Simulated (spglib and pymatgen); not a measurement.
# SrHfO$_{3}$: a form to analyse

```
SrHfO3
1.0
   -2.86399     2.86399     4.13293
    2.86399    -2.86399     4.13293
    2.86399     2.86399    -4.13293
Sr Hf O
2 2 6
Direct
  0.25000   0.75000   0.50000
  0.75000   0.25000   0.50000
  0.50000   0.50000   0.00000
  0.00000   0.00000   0.00000
  0.69841   0.19841   0.89682
  0.30159   0.80159   0.10318
  0.19841   0.30159   0.50000
  0.80159   0.69841   0.50000
  0.75000   0.75000   0.00000
  0.25000   0.25000   0.00000
```

### Question
Give the reciprocal lattice vectors (with 2π) and the volume of the Brillouin zone.

### Answer
rows in 1/Å:
```
0.0000  1.0969  0.7601
1.0969  0.0000  0.7601
1.0969  1.0969  0.0000
```

Zone volume 1.829 Å⁻³.

### Question
How many irreducible k-points remain of a Γ-centred 12×12×12 mesh, with time reversal?

### Answer
163 of 1728.

Structure: Materials Project mp-3721, relaxed with DFT. By spglib and pymatgen, symprec 0.01 Å.
